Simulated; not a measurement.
CaCl₂:
Space group Pnnm (No. 58); a = 6.4521 Å, b = 6.4632 Å, c = 4.1950 Å, α = β = γ = 90.00°

| atom | site | symmetry | x | y | z |
|---|---|---|---|---|---|
| Ca | 2a | ..2/m | 0.0000 | 0.0000 | 0.0000 |
| Cl | 4g | ..m | 0.3024 | 0.3050 | 0.0000 |

Relaxed at zero pressure with plane-wave PAW PBE.

**Question.** The volume is lowered by 3 % and shape and atoms relax at that volume. What pressure results, and how do the axes share the change?

**Answer.** 1.0 GPa; a -1.1 %, b -1.1 %, c -0.8 %; the energy rises by 3 meV/atom.

**Question.** The gap sampled on the k-mesh is 5.33 eV before. And after?

**Answer.** 5.34 eV.

**Question.** Give the new structure.

**Answer.** 
Space group Pnnm (No. 58); a = 6.3800 Å, b = 6.3929 Å, c = 4.1604 Å, α = β = γ = 90.00°

```csv
atom,site,symmetry,x,y,z
Ca,2a,..2/m,0.0000,0.0000,0.0000
Cl,4g,..m,0.3014,0.3046,0.0000
```

The phase is kept; no other phase was compared at this pressure.

The workflow started from a Materials Project entry (that database holds measured and hypothetical structures alike); the Crystallography Open Database files this formula in space group No. 58, but the cells were not matched. Whether it is the stable phase at ambient conditions was not checked. The PBE relaxation kept the symmetry of its start; its stability against distortions is not shown here.

Potentials: the later of the program's two PAW sets.
